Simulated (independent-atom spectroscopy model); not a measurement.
Calculated: angle-resolved photoelectron peak ratio of a uniform film on a substrate, with effective attenuation lengths from TPP-2M inelastic mean free paths (nominal band gaps) corrected for elastic scattering by the single-scattering albedo, Dirac-Hartree-Slater cross sections, magic-angle geometry in the dipole approximation. Angles are from the surface normal. Film GaP (3.75 g/cm³) on Si (2.33 g/cm³), photon energy 5414.7 eV, peaks P 1s (film) and Si 1s (substrate).

Attenuation lengths: 5.53 nm for the film peak in the film, 5.99 nm for the substrate peak in the film and 6.42 nm in the substrate.

**Question.** The model is R = R∞·[1 − exp(−d/(L_f cos θ))]/exp(−d/(L_s cos θ)), with L_f and L_s the lengths of the film and substrate peaks in the film, and R∞ = 0.4993 the ratio of the two bulk signals. How thick is the film?

```csv
emission angle (°),film/substrate ratio
0,1.05
10,1.07
20,1.16
30,1.33
40,1.66
45,1.93
50,2.34
55,2.99
```

**Answer.** d = 6.6 nm. At normal emission 1 − exp(−d/L_f) = 0.697 and exp(−d/L_s) = 0.332, which gives R ≈ 1.05.
